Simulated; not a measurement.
In the unnamed program at the r²SCAN level (PAW), Li in the fcc (Cu type) structure (Fm-3m) relaxes to a = 4.377 Å. Li has 12 nearest neighbours from 3.09 Å (cuboctahedral).

Electronic character: metallic (no gap).

An equation-of-state fit gives a bulk modulus of 130 kbar. The relaxed-ion elastic constants in GPa are C11 = 15.4, C12 = 11.8, C44 = 10.1. The elastic constants imply a Debye temperature near 371 K. The phonon dispersion is stable (no imaginary branch).

A made-up cell: these elements were put on the sites of a structure type; the Crystallography Open Database files this formula in space group No. 225, but the cells were not matched. It is not the phase usual at ambient conditions (space group No. 229). The r²SCAN relaxation kept the symmetry of its start. As this level gives no gap, shear constants depend on the k-mesh and smearing (Fermi–Dirac, 0.1 eV here). As this level gives no gap, phonon frequencies hold no LO–TO term and depend on the k-mesh and smearing (Fermi–Dirac, 0.1 eV here).

Potentials: the later of the program's two PAW sets.
